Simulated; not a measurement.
Zn$_{2}$SnO$_{4}$ (space group Imma)

```
Zn2SnO4
1.0
   -2.99632     3.12125     4.33582
    2.99632    -3.12125     4.33582
    2.99632     3.12125    -4.33582
Zn Sn O
4 2 8
Cartesian
  0.00000   4.68188   1.23027
  2.99632  -1.56063   3.10556
  1.49816   1.56063   2.16791
 -1.49816   1.56063   2.16791
  2.99632   0.00000   0.00000
  0.00000   0.00000   4.33582
  2.99632   0.10770   2.04353
  0.00000   3.01355   2.29229
  2.99632   3.01355   2.04353
  0.00000   0.10770   2.29229
  1.58906   1.56063   0.00846
  1.40726   1.56063   4.32736
  4.40358   1.56063   0.00846
 -1.40726   1.56063   4.32736
```

This relaxed cell (volume V₀) is scaled evenly in all directions, its shape held. The atoms relax within the cell's symmetry.

The numbers are results of PBEsol (plane waves to 420 eV, PAW, scalar-relativistic), not measurements. k mesh 6×6×6 (Γ-centred), Fermi-Dirac smearing 0.05 eV. Energies are smeared free energies. With the shape held, the modulus is that of even scaling; a crystal free to change shape is softer. This structure of Zn2SnO4 comes from the Materials Project and wasn't matched to a measured cell, so whether it has been observed is unchecked. Zn2SnO4 was relaxed with its symmetry unable to fall. ΔE is measured from the relaxed starting cell.

```csv
V (Å³/atom),ΔE (meV/atom)
10.890,23.0
11.030,14.4
11.169,7.9
11.308,3.4
11.447,0.8
11.586,0.0
11.725,0.8
11.864,3.1
12.003,6.9
12.142,12.0
12.281,18.3
```

Problem. What is the fitted pressure derivative B₀′?

Solution. 4.6.

Problem. What bulk modulus at fixed cell shape B₀ follows from a third-order Birch-Murnaghan fit?

Solution. 157 GPa.

(A scan under strain: stresses follow from slopes of the energy per volume, elastic moduli from its curvatures.)
